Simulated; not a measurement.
# Hf started on a Y site in rocksalt YN, 64 atoms, charge −1

The calculation used an electronic-structure code, DFT, PBEsol, PAW, plane waves.

Input:

```yaml
crystal:
  lattice:
    - [9.712896, 0.000000, 0.000000]
    - [0.000000, 9.712896, 0.000000]
    - [0.000000, 0.000000, 9.712896]
  atoms:
    - { symbol: N, position: [0.252991, 0.999292, 0.999448] }
    - { symbol: N, position: [0.253414, 0.001007, 0.504344] }
    - { symbol: N, position: [0.247623, 0.501655, 0.001971] }
    - { symbol: N, position: [0.251487, 0.502683, 0.498691] }
    - { symbol: N, position: [0.750782, 0.001011, 0.998197] }
    - { symbol: N, position: [0.752186, 0.000224, 0.498976] }
    - { symbol: N, position: [0.750190, 0.499484, 0.998996] }
    - { symbol: N, position: [0.753054, 0.504413, 0.503389] }
    - { symbol: N, position: [0.001675, 0.248815, 0.001472] }
    - { symbol: N, position: [0.000494, 0.248636, 0.501405] }
    - { symbol: N, position: [0.995705, 0.751638, 0.999303] }
    - { symbol: N, position: [0.003826, 0.750036, 0.500702] }
    - { symbol: N, position: [0.499516, 0.250786, 0.998592] }
    - { symbol: N, position: [0.502638, 0.249863, 0.501295] }
    - { symbol: N, position: [0.500619, 0.752194, 0.001361] }
    - { symbol: N, position: [0.498850, 0.751510, 0.499885] }
    - { symbol: N, position: [0.997246, 0.998034, 0.250936] }
    - { symbol: N, position: [0.000073, 0.001168, 0.743123] }
    - { symbol: N, position: [0.000801, 0.498994, 0.248875] }
    - { symbol: N, position: [0.002328, 0.501563, 0.751423] }
    - { symbol: N, position: [0.497017, 0.996902, 0.247383] }
    - { symbol: N, position: [0.496310, 0.002200, 0.744666] }
    - { symbol: N, position: [0.502609, 0.499082, 0.252480] }
    - { symbol: N, position: [0.500694, 0.499229, 0.752272] }
    - { symbol: N, position: [0.250252, 0.249816, 0.253053] }
    - { symbol: N, position: [0.250101, 0.246862, 0.750152] }
    - { symbol: N, position: [0.250811, 0.745083, 0.249573] }
    - { symbol: N, position: [0.252367, 0.751391, 0.751486] }
    - { symbol: N, position: [0.747677, 0.250544, 0.249035] }
    - { symbol: N, position: [0.752191, 0.248451, 0.754375] }
    - { symbol: N, position: [0.747856, 0.748252, 0.249625] }
    - { symbol: N, position: [0.748315, 0.747080, 0.754782] }
    - { symbol: Y, position: [0.996386, 0.003305, 0.002905] }
    - { symbol: Y, position: [0.999239, 0.999663, 0.496432] }
    - { symbol: Y, position: [0.996218, 0.501235, 0.000537] }
    - { symbol: Y, position: [0.001659, 0.499371, 0.498343] }
    - { symbol: Y, position: [0.497803, 0.002274, 0.001447] }
    - { symbol: Y, position: [0.501791, 0.999800, 0.502241] }
    - { symbol: Y, position: [0.497452, 0.501990, 0.997806] }
    - { symbol: Y, position: [0.249183, 0.249203, 0.996644] }
    - { symbol: Y, position: [0.248082, 0.251982, 0.498963] }
    - { symbol: Y, position: [0.248915, 0.753087, 0.001796] }
    - { symbol: Y, position: [0.252558, 0.745989, 0.501697] }
    - { symbol: Y, position: [0.754594, 0.249411, 0.998303] }
    - { symbol: Y, position: [0.752727, 0.248571, 0.500309] }
    - { symbol: Y, position: [0.750647, 0.746558, 0.001542] }
    - { symbol: Y, position: [0.748860, 0.745955, 0.498486] }
    - { symbol: Y, position: [0.249189, 0.997883, 0.251909] }
    - { symbol: Y, position: [0.246654, 0.000234, 0.747868] }
    - { symbol: Y, position: [0.247600, 0.501772, 0.252808] }
    - { symbol: Y, position: [0.244601, 0.502882, 0.749559] }
    - { symbol: Y, position: [0.751161, 0.998069, 0.249700] }
    - { symbol: Y, position: [0.752125, 0.999767, 0.750510] }
    - { symbol: Y, position: [0.750691, 0.498562, 0.247240] }
    - { symbol: Y, position: [0.752098, 0.498581, 0.754090] }
    - { symbol: Y, position: [0.999929, 0.247860, 0.252208] }
    - { symbol: Y, position: [0.997923, 0.252151, 0.749155] }
    - { symbol: Y, position: [0.000135, 0.748354, 0.250983] }
    - { symbol: Y, position: [0.998047, 0.749648, 0.749978] }
    - { symbol: Y, position: [0.498522, 0.249675, 0.250115] }
    - { symbol: Y, position: [0.496365, 0.249389, 0.751652] }
    - { symbol: Y, position: [0.500809, 0.748819, 0.248661] }
    - { symbol: Y, position: [0.500975, 0.751075, 0.751005] }
    - { symbol: Hf, position: [0.502071, 0.499755, 0.497033] }
  symmetry: { detect: false }
kpoints:
  mp_grid: { grid: [1, 1, 1], shift: [0.25, 0.25, 0.25] }
hamiltonian:
  xc: pbesol
total_charge: -1
scf:
  occupations: { method: fermi_dirac, width: 0.01 }
relax:
  f_tol: 0.03
  max_steps: 80
  escape_saddle: false
  adjacent_minimum: "off"
output:
  forces: true
  eigenvalues: true
  populations: true
  charged_corrections: { epsilon: 20 }
```

Launch command:

```sh
dft run in.yaml --threads 2 --pin off --max-ram 20900MiB --runs-dir r --events-out ev --progress --plain --backend cuda --devices 0, --max-vram 18GiB
```

Output (machine lines and repeated set-up lines are left out; […] marks rows cut from tables):

```
Pseudopotentials: kind: paw
Functional definition: PBEsol
  exchange = pbesol_x
  correlation = pbesol_c
Crystal: 64 atoms, lattice volume = 916.318 Å³
Basis set: ecut = 420 eV, 17845 PW (Γ), exchange–correlation on 144×144×144 points (8 copies of the dense FFT grid, shifted against one another)
Bands: 328, of which v1, the nominal top of the filled ones, is band 264 counted from 1 (263 counted from 0)
Symmetry: 1 space group operations
k-points: 1
Non-local potential: N, projectors of the file, l = 0: 2, l = 1: 2, l = 2: 1
Non-local potential: Y, projectors of the file, l = 0: 3, l = 1: 2, l = 2: 2, l = 3: 1
Non-local potential: Hf, projectors of the file, l = 0: 3, l = 1: 2, l = 2: 2, l = 3: 3
PAW form: soft (Blöchl's): semilocal exchange-correlation on the pseudo side does not see the compensation charge
PAW frozen core: N, regenerated for the run's functional, and the local potential with it (the file was generated under x = pbe(κ = 0.804, μ = 0.2195149727645171), c = pbe(β = 0.06672455060314922))
PAW frozen core: Y, regenerated for the run's functional, and the local potential with it (the file was generated under x = pbe(κ = 0.804, μ = 0.2195149727645171), c = pbe(β = 0.06672455060314922))
[…]
Initial density: superposition of atomic densities (neutral atoms scaled as one to the charged cell's electrons: chi_scale 0, normalization atom), corrected by the library's trained network
Initial wavefunctions: pseudopotential atomic-orbital guess
Functional: x = pbesol(κ = 0.804, μ = 0.12345679012345678), c = pbesol(β = 0.046)
SCF iter   1: F=—  HF=-145461.358443 eV  |F-HF|=—  |Δ(HF+E_count)|=         —  Δρ=1.68e-2  dr2=2.96e0  ethr=1.77e-3  ⟨swp⟩=5.0  Hψ=1054  notcnv=0  defer=48
[…]
SCF iter   2: F=—  HF=-145460.734874 eV  |F-HF|=—  |Δ(HF+E_count)|=   6.24e-1  Δρ=3.45e-3  dr2=1.10e-1  ethr=5.61e-4  ⟨swp⟩=2.0  Hψ=521  notcnv=0  defer=56
[…]
SCF 1 converged in 8 iterations: F = -145460.710621 eV  dr2 = 1.83e-5
[…]
relax step   1: F+E_penalty+E_count = -145460.71062078 eV  Δ(F+E_penalty+E_count) = +0.000e0 eV  max|allowed force component| = 1.537e0 eV/Å  Δτ_max = 0.0000 Å  (8 SCF iters, dr2 threshold 2.25e-5 eV, accepted)
Initial density: handed on by an earlier stage of this run
Initial wavefunctions: those handed on with the density
[…]
[…]
SCF 2 converged in 6 iterations: F = -145460.968206 eV  dr2 = 8.54e-6
[…]
relax step   2: F+E_penalty+E_count = -145460.96820633 eV  Δ(F+E_penalty+E_count) = -2.576e-1 eV  max|allowed force component| = 1.423e0 eV/Å  Δτ_max = 0.1947 Å  (6 SCF iters, dr2 threshold 1.00e-4 eV, accepted)
[…]
preconditioner: auto → Resta (q_TF=auto, 2.489 Å⁻¹)  ε∞=3.9  [insulator: Δε(μ)=0.024 eV  Ē_g=15.413 eV  σ=0.010 eV  W_gap=0.54  n_scr=250 (ndim 8)  ℏωp=26.3 eV  f_vac=0.000  D(μ)=72.02/eV (n_scr^D=798)  ε∞_Penn≈3.9]
relax step   3: F+E_penalty+E_count = -145461.65645270 eV  Δ(F+E_penalty+E_count) = -6.882e-1 eV  max|allowed force component| = 2.094e-1 eV/Å  Δτ_max = 0.0780 Å  (6 SCF iters, dr2 threshold 1.00e-4 eV, accepted)
preconditioner: auto → Resta (q_TF=auto, 2.489 Å⁻¹)  ε∞=3.9  [insulator: Δε(μ)=0.140 eV  Ē_g=15.413 eV  σ=0.010 eV  W_gap=1.00  n_scr=250 (ndim 8)  ℏωp=26.3 eV  f_vac=0.000  D(μ)=0.37/eV (n_scr^D=0)  ε∞_Penn≈3.9]
relax step   4: F+E_penalty+E_count = -145461.59175043 eV  Δ(F+E_penalty+E_count) = +6.470e-2 eV  max|allowed force component| = 2.490e-1 eV/Å  Δτ_max = 0.0695 Å  (6 SCF iters, dr2 threshold 2.74e-6 eV, rejected (line search))
preconditioner: auto → Resta (q_TF=auto, 2.489 Å⁻¹)  ε∞=3.9  [insulator: Δε(μ)=0.043 eV  Ē_g=15.409 eV  σ=0.010 eV  W_gap=0.79  n_scr=250 (ndim 8)  ℏωp=26.3 eV  f_vac=0.000  D(μ)=37.03/eV (n_scr^D=304)  ε∞_Penn≈3.9]
[…]
SCF 5 converged in 7 iterations: F = -145461.700511 eV  dr2 = 1.90e-8
relax step   5: F+E_penalty+E_count = -145461.70051071 eV  Δ(F+E_penalty+E_count) = -4.406e-2 eV  max|allowed force component| = 1.290e-1 eV/Å  Δτ_max = 0.0332 Å  (7 SCF iters, accepted)
[…]
preconditioner: auto → Resta (q_TF=auto, 2.489 Å⁻¹)  ε∞=3.9  [insulator: Δε(μ)=0.062 eV  Ē_g=15.407 eV  σ=0.010 eV  W_gap=0.92  n_scr=250 (ndim 8)  ℏωp=26.3 eV  f_vac=0.000  D(μ)=16.19/eV (n_scr^D=80)  ε∞_Penn≈3.9]
[…]
SCF 6 converged in 6 iterations: F = -145461.711366 eV  dr2 = 7.51e-8
relax step   6: F+E_penalty+E_count = -145461.71136624 eV  Δ(F+E_penalty+E_count) = -1.086e-2 eV  max|allowed force component| = 4.930e-2 eV/Å  Δτ_max = 0.0304 Å  (6 SCF iters, dr2 threshold 1.04e-6 eV, accepted)
[…]
preconditioner: auto → Resta (q_TF=auto, 2.489 Å⁻¹)  ε∞=3.9  [insulator: Δε(μ)=0.068 eV  Ē_g=15.407 eV  σ=0.010 eV  W_gap=0.94  n_scr=250 (ndim 8)  ℏωp=26.3 eV  f_vac=0.000  D(μ)=12.37/eV (n_scr^D=56)  ε∞_Penn≈3.9]
[…]
SCF iter   5: F=—  HF=-145461.713852 eV  |F-HF|=—  |Δ(HF+E_count)|=   3.10e-7  Δρ=5.36e-6  dr2=1.73e-7  ethr=2.12e-10  ⟨swp⟩=3.0  Hψ=544  notcnv=0  defer=56
SCF iter   6: F=-145461.713852 eV  HF=-145461.713852 eV  |F-HF|=1.89e-9  |Δ(HF+E_count)|=   2.03e-7  Δρ=1.78e-6  dr2=1.74e-8  ethr=1.89e-11  ⟨swp⟩=11.0  Hψ=1305  notcnv=0
SCF 7 converged in 6 iterations: F = -145461.713852 eV  dr2 = 1.74e-8
relax step   7: F+E_penalty+E_count = -145461.71385213 eV  Δ(F+E_penalty+E_count) = -2.486e-3 eV  max|allowed force component| = 2.826e-2 eV/Å  Δτ_max = 0.0135 Å  (6 SCF iters, accepted)
SCF converged after 6 iterations
Free energy (F): -145461.713852 eV
Harris-Foulkes:  -145461.713852 eV  (|F-HF|=1.89e-9)
Internal energy: -145461.707857 eV  (E = F + TS)
E sigma→0 (E₀):  -145461.710854 eV
Entropy (-TS):   -0.005995 eV (-0.094 meV/atom)
Fermi energy:    13.201389 eV
--- Per-component energies (eV) ---
  E_band       = -1481.935167
  E_kinetic    = 14121.073022
  E_local      = -26173.213347  (includes V_loc(G=0)·N_el)
  E_nonlocal   = 1802.136333
  E_hartree    = 9293.092900
  E_xc         = -7606.892427
  E_vxc        = -8949.606764  (∫ρ·V_xc dr)
  E_paw        = -96688.743187  (= ΣΔE_a)
  E_vpaw       = -868.509337  (= ΣTr[D̂ρ^β])
  E_aug_tail   = 0.003011  (compensation charges beyond the density's cutoff)
  E_ewald      = -40215.926371
  E_core_change = 6.762210  (= ΣΔE_core)
  E_smearing   = -0.005995  (= −TS)
  E_closure    = 0.000000  (closes the sum)
  E_deformation_potential = -22.436012  (in the stress; not in F)
  Σ components = -145461.713852   (vs F -145461.713852, Δ=0.00e0)
--- Forces (eV/Å), atoms counted from 1 ---
  atom   1  N      0.01017943    -0.00479640    -0.00491603
  atom   2  N      0.00332136    -0.00753918     0.00600829
  atom   3  N      0.01483882    -0.01075395     0.00501292
  atom   4  N     -0.00331610    -0.01183552     0.00379855
  atom   5  N      0.00154195    -0.01007785    -0.00086903
  atom   6  N     -0.00213984    -0.01231131     0.00733422
  atom   7  N      0.00081476    -0.01963059     0.00338142
  atom   8  N      0.01202126    -0.02167088     0.00989920
  atom   9  N      0.01902826    -0.00728059    -0.00012485
  atom  10  N      0.01795139    -0.00152048    -0.00057775
  atom  11  N      0.00762021    -0.00171663    -0.01217965
  atom  12  N      0.00626777     0.00690837    -0.00930045
  atom  13  N      0.01754144    -0.00883246     0.00373804
  atom  14  N      0.02279538    -0.01342275     0.00883629
  atom  15  N      0.00749012    -0.01266445    -0.01462109
  atom  16  N      0.00732329    -0.01539559    -0.00650087
  atom  17  N     -0.00825907     0.00936923     0.00367917
  atom  18  N     -0.00491933    -0.00007699    -0.00118009
  atom  19  N     -0.01578096     0.01979916     0.01005469
  atom  20  N     -0.01402163     0.01280416     0.00668208
  atom  21  N     -0.01051438     0.02057464     0.01637904
  atom  22  N     -0.00846267     0.00686636     0.00677262
  atom  23  N     -0.02166159     0.02252862    -0.02826272
  atom  24  N     -0.02107534     0.01366875     0.02785151
  atom  25  N      0.00099485     0.00946057    -0.00468535
  atom  26  N     -0.01047977     0.00326065    -0.00215487
  atom  27  N     -0.00632043    -0.00386761    -0.00800509
  atom  28  N      0.00238511    -0.00199089     0.01159339
  atom  29  N     -0.00547200     0.00625184    -0.00600642
  atom  30  N     -0.00131339     0.00274345    -0.00105108
  atom  31  N     -0.00308890     0.00326719    -0.00676340
  atom  32  N     -0.00070839     0.00145522    -0.00479970
  atom  33  Y     -0.00537434     0.00408786     0.00264526
  atom  34  Y      0.00011337     0.00242530     0.00309463
  atom  35  Y     -0.00134369     0.00211586    -0.00784103
  atom  36  Y     -0.00134270     0.00398154    -0.01039883
  atom  37  Y     -0.00334483    -0.00304078    -0.00080169
  atom  38  Y     -0.00958379     0.00254220    -0.01287436
  atom  39  Y      0.00042122     0.00529499     0.01853497
  atom  40  Y     -0.00305408     0.00481229    -0.00993057
  atom  41  Y     -0.00334523    -0.00587219    -0.00207001
  atom  42  Y     -0.00976367     0.00895572     0.00202297
  atom  43  Y     -0.00602202     0.00166318    -0.00313472
  atom  44  Y     -0.00237038     0.00088542    -0.01096402
  atom  45  Y     -0.00459338     0.00552097    -0.01129830
  atom  46  Y     -0.00852461     0.00438249     0.00561583
  atom  47  Y      0.00370352    -0.00233527     0.00396345
  atom  48  Y     -0.00386670    -0.01480368     0.00251372
  atom  49  Y     -0.00084177     0.00195562    -0.00451844
  atom  50  Y     -0.00189423    -0.00185087    -0.00691587
  atom  51  Y      0.01173145     0.00059889    -0.00330274
  atom  52  Y      0.01118031    -0.00515591    -0.00120360
  atom  53  Y      0.00738984     0.00830113     0.00423280
  atom  54  Y      0.00859833    -0.00269839     0.00509630
  atom  55  Y      0.00448550     0.00394101     0.00560964
  atom  56  Y     -0.00421900    -0.00837543     0.00257797
  atom  57  Y     -0.00140930    -0.00720351     0.00407918
  atom  58  Y      0.01232276     0.00058382     0.00737502
  atom  59  Y      0.00680136    -0.00178272    -0.00535961
  atom  60  Y     -0.00527359    -0.00923120    -0.01352814
  atom  61  Y      0.00202644     0.01105717    -0.00203260
  atom  62  Y      0.00134759    -0.00497845     0.00512082
  atom  63  Y     -0.00803126    -0.00480536     0.00281972
  atom  64  Hf    -0.00050018     0.02544790     0.01182020
  max |Σ_I F_I| component: 2.91e-5 eV/Å
--- Charged-cell corrections in eV (Makov–Payne, q = -1.000 e, ε = 20.000) ---
  F (periodic)     = -145461.713852  (uncorrected; the corrections below are reported, never added to it)
  E_corr1          = +0.105159  (monopole, q²α_M/2εL)
  F Makov-Payne    = -145461.608693  (F + E_corr1; no measured alignment; for a localised charge, not one spread in a band: unchecked)
--- Band table (eV) ---
  k-point 0: bands = ["-48.9770", "-28.4390", "-28.4253", "-28.3915", "-28.2750", "-28.2533", "-28.2460", "-28.2407", "-28.2272", "-28.2244", "-28.2145", "-28.2104", "-28.1986", "-28.1943", "-28.1904", "-28.1873", "-28.1806", "-28.1744", "-28.1718", "-28.1619", "-28.1491", "-28.1446", "-28.1423", "-28.1334", "-28.1299", "-28.1238", "-28.1176", "-28.1120", "-28.1100", "-28.1086", "-28.1063", "-28.1 …
--- Relaxed structure (7 steps of the walk, 6 accepted, 0 SCFs on fresh bases) ---
  F+E_penalty+E_count = -145461.71385213 eV   max|allowed force component| = 2.826e-2 eV/Å
  atoms:
    - { symbol: N, position: [0.2515751446782675, 0.9998460563013923, 0.9992395405922093] }
    - { symbol: N, position: [0.2535020160435194, -0.00014964979777174156, 0.49904998656794697] }
    - { symbol: N, position: [0.2527273293639788, 0.4999561192537551, -0.0006460884064134325] }
    - { symbol: N, position: [0.26564929647095836, 0.4998807803511432, 0.4994853990890762] }
    - { symbol: N, position: [0.7507382290938258, -0.0003274715337074385, 0.9992161560869597] }
    - { symbol: N, position: [0.7501542136433468, -0.00037692491922014233, 0.49902193222192953] }
    - { symbol: N, position: [0.749136175319217, 0.49975593168834787, 0.9991642846475979] }
    - { symbol: N, position: [0.7395699174534872, 0.4996322035131234, 0.4991885446479777] }
    - { symbol: N, position: [-0.0018371995896350633, 0.25114247820841473, 0.0008409362586747078] }
    - { symbol: N, position: [-0.002209993453206034, 0.2523978794767627, 0.5008960435298454] }
    - { symbol: N, position: [0.9981739833861384, 0.7499717438177222, 1.001232704793908] }
    - { symbol: N, position: [-0.0021777105412849177, 0.7488272064197822, 0.5012220115474054] }
    - { symbol: N, position: [0.49811849027677696, 0.2524185363483464, 1.001204609963369] }
    - { symbol: N, position: [0.4981078535985996, 0.26413975795671535, 0.5009557978449863] }
    - { symbol: N, position: [0.49809205955228825, 0.7489772923349025, 0.001599525842802375] }
    - { symbol: N, position: [0.49816538220090345, 0.7391726357516698, 0.5013169938676199] }
    - { symbol: N, position: [1.001760259375417, 0.9999662717123484, 0.24844622989228313] }
    - { symbol: N, position: [0.0017793870197575382, 0.000222989193870932, 0.747427173797528] }
    - { symbol: N, position: [0.002085783798797642, 0.4998447936238684, 0.2495987710197358] }
    - { symbol: N, position: [0.0019072551603222523, 0.5000347177813781, 0.7456624242841877] }
    - { symbol: N, position: [0.5019297265814084, 0.9998151055735774, 0.24896636247637294] }
    - { symbol: N, position: [0.5019204207482562, 3.719953609348001e-5, 0.7454592751133297] }
    - { symbol: N, position: [0.5018125859596106, 0.4997197809469274, 0.2588311499048222] }
    - { symbol: N, position: [0.5017101898544624, 0.49989014546110727, 0.7322580624830243] }
    - { symbol: N, position: [0.2491954611056322, 0.2496096168328461, 0.2532359073782499] }
    - { symbol: N, position: [0.2492414345038864, 0.2495913552962099, 0.7519184690316002] }
    - { symbol: N, position: [0.24908392042244631, 0.7486875037381413, 0.25326220004824745] }
    - { symbol: N, position: [0.24915510228240495, 0.748574845649837, 0.7521269214082476] }
    - { symbol: N, position: [0.7483880959366896, 0.24965004186144527, 0.2531316413206284] }
    - { symbol: N, position: [0.7478502988482871, 0.2498348442392486, 0.7524361923829757] }
    - { symbol: N, position: [0.7481385974288691, 0.7484862181866699, 0.2529245877448554] }
    - { symbol: N, position: [0.7479565880216296, 0.7486164271431025, 0.7521703288811279] }
    - { symbol: Y, position: [0.9996841389935465, -0.00030667327237841424, 0.0007173177156490231] }
    - { symbol: Y, position: [0.9995091267758521, 0.9995742725047365, 0.5007064853713133] }
    - { symbol: Y, position: [0.9994861716001674, 0.49968989852953694, 0.0011410360902531307] }
    - { symbol: Y, position: [-0.0011020558073767477, 0.4996865372224143, 0.500793591124229] }
    - { symbol: Y, position: [0.49964997817130796, -0.00033598594212372524, 0.0009988667391707244] }
    - { symbol: Y, position: [0.49960628140918456, 0.9992324039983727, 0.500843532196793] }
    - { symbol: Y, position: [0.4996869943001451, 0.4996577179982853, 1.0017849981514462] }
    - { symbol: Y, position: [0.250484432170023, 0.24986638559127872, 0.9997739820697666] }
    - { symbol: Y, position: [0.25096262024029675, 0.2505351338689072, 0.5000515398311893] }
    - { symbol: Y, position: [0.25061775183997087, 0.7497762076238349, -0.0003616533157850299] }
    - { symbol: Y, position: [0.25131798653484655, 0.7491255546248128, 0.4995917301997609] }
    - { symbol: Y, position: [0.7501121537720344, 0.24987547278334513, 0.9997965360354079] }
    - { symbol: Y, position: [0.749364734531776, 0.2505456376785462, 0.49976404696526877] }
    - { symbol: Y, position: [0.7501311069944443, 0.7498569229898076, -0.00037845361705721094] }
    - { symbol: Y, position: [0.7492359874006201, 0.7492261754834287, 0.4999370464856806] }
    - { symbol: Y, position: [0.24974063726608386, 1.000044416785481, 0.2506216916757959] }
    - { symbol: Y, position: [0.24966849039372602, -0.00012287072969721256, 0.7503365332510479] }
    - { symbol: Y, position: [0.2507070390146622, 0.4998163846943415, 0.25117106726643557] }
    - { symbol: Y, position: [0.25008559547596526, 0.49996924639191276, 0.7498840443116244] }
    - { symbol: Y, position: [0.7492110818878854, 1.0001413436397548, 0.2507677526996482] }
    - { symbol: Y, position: [0.7494825050089214, 0.9999874016307648, 0.750245146161737] }
    - { symbol: Y, position: [0.748306347029737, 0.5001065890391058, 0.2516666102926863] }
    - { symbol: Y, position: [0.7490340446010616, 0.49991101673295435, 0.7492705268626094] }
    - { symbol: Y, position: [1.0001851842687768, 0.24982652034139605, 0.2502708736313796] }
    - { symbol: Y, position: [1.000234564429169, 0.24984409621217202, 0.7497837975500583] }
    - { symbol: Y, position: [0.00027715573046332265, 0.7497568316748973, 0.25027527544569694] }
    - { symbol: Y, position: [1.0003227615186967, 0.7498341028375126, 0.7497960318291206] }
    - { symbol: Y, position: [0.5000088546298035, 0.25070154270973466, 0.2510859103682045] }
    - { symbol: Y, position: [0.5002735561715895, 0.25016753457479074, 0.7493603111454149] }
    - { symbol: Y, position: [0.5003150735918382, 0.749000632244543, 0.2511033678720599] }
    - { symbol: Y, position: [0.5002565085101127, 0.7492654135399701, 0.7489478380926019] }
    - { symbol: Hf, position: [0.49844989699961045, 0.4986657040495104, 0.5025995432376817] }
--- Löwdin populations: 64 sites ---
  site symbol       q [e]
     0      N      5.7187
     1      N      5.7175
[…]
    62      Y     10.2753
    63     Hf     24.9796
  spilling = 0.003091 (of n_electrons = 528.000000)
```

Total energies depend on the potentials used, so only differences within one code and one set of settings carry meaning.

One k point and one spin start were run, so the state needn't be the lowest, and an added charge can sit in a band of the host.

Time: 30 s of wall time on one NVIDIA H100 with 2 processor threads, on a host shared with other runs; peak host memory 1.5 GiB.
